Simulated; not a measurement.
AcP (zincblende structure)

Method: PBE, scalar-relativistic; no spin polarisation; PAW, 600 eV, 6×6×6 k-mesh, Gaussian smearing of 0.05 eV. The datasets are the program's generated set soft_2.

```cif
data_structure
_symmetry_space_group_name_H-M 'P 1'
_symmetry_Int_Tables_number 1
_cell_length_a 9.7120
_cell_length_b 4.8560
_cell_length_c 4.8560
_cell_angle_alpha 60.000
_cell_angle_beta 60.000
_cell_angle_gamma 60.000
_cell_volume 161.94
loop_
_atom_site_label
_atom_site_type_symbol
_atom_site_fract_x
_atom_site_fract_y
_atom_site_fract_z
_atom_site_occupancy
Ac1 Ac 0.00000 0.00000 0.00000 1
P1 P 0.12500 0.25000 0.25000 1
Ac2 Ac 0.50000 0.00000 0.00000 1
P2 P 0.62500 0.25000 0.25000 1
```

The structure was built from a prototype; whether the compound forms in it isn't claimed.

The cell above (space group F-43m at a tolerance of 0.05 Å) comes from a relaxation within its symmetry on a finer mesh. All atoms were then moved at random (spread 0.15 Å) and the cell was relaxed without symmetry at fixed volume.

Does the structure survive?

Nothing lower is found: the energy ends within 0.1 meV/atom of the undisturbed cell, though at a tolerance of 0.05 Å the end reads as I-4m2, so the landscape is flat or the relaxation stopped short. The test covers only distortions that fit this cell.

No spin–orbit coupling, a notable omission for heavy elements.

Wall time of the runs with 4 atoms in the input, where recorded: PBE single point, 14 s; PBE fixed-volume relaxation, 6 min. They ran on 2 threads of Arm Neoverse V1. Launch command: `dft run input.yaml --threads 2 --pin off --max-ram 3072MiB --backend cpu --events-out ev --progress --plain --runs-dir out`. This isn't a like-for-like benchmark. The hosts were shared, and the program was a development build.
